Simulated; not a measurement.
BeCdTe4: balancing the decomposition

These are results of an electronic-structure code, DFT PBE, scalar-relativistic, plane waves, PAW, not measurements. All cells share a 420 eV cutoff and Γ-centred k meshes spaced at most about 0.3 Å⁻¹ (about 0.25 or finer for metals, 2π included). No spin polarisation.

Formation energies are uncorrected and refer to the elements' standard structures at the same level.

All energies are static (0 K, no zero-point motion). Weakly bound directions are ill-defined at this level, which has no dispersion term (BeCdTe4 P-6m2). These runs have no spin–orbit coupling, which can matter for Te. The reference form of Te is held partly by dispersion forces, which this level lacks.

A trial structure of BeCdTe4 (reached from: NbMoSe4 type (P-6m2); relaxed: space group P-6m2 (No. 187), a = 3.885 Å, c = 12.395 Å) has a formation energy of 0.087 eV/atom. It holds Te–Te pairs (shortest 2.94 Å). At its composition the lowest mixture among the elements and 3 reference phases computed alike (others may be missing) consists of these:

```tsv
phase	source	ΔE_f (eV/atom)
Te (solid)	element	0.000
BeTe (F-43m)	COD	-0.361
CdTe (F-43m)	COD	-0.464
```

Problem. Write the balanced decomposition and find its energy per atom, per formula unit and per mole of formula units.

Solution. Balancing Be, Cd and Te gives BeCdTe4 → 2 Te + BeTe + CdTe. The left side holds 6 atoms, and the products take 2/6 (Te), 2/6 (BeTe) and 2/6 (CdTe) of them. The mixture therefore lies at 2/6 × (0.000) + 2/6 × (-0.361) + 2/6 × (-0.464) = -0.275 eV/atom. The reaction energy is -0.275 − (0.087) = -0.362 eV/atom. Times 6 atoms that is -2.172 eV per BeCdTe4, and times 96.485 it is -210 kJ per mole of BeCdTe4. Decomposition is downhill, so the trial structure is unstable against this mixture.
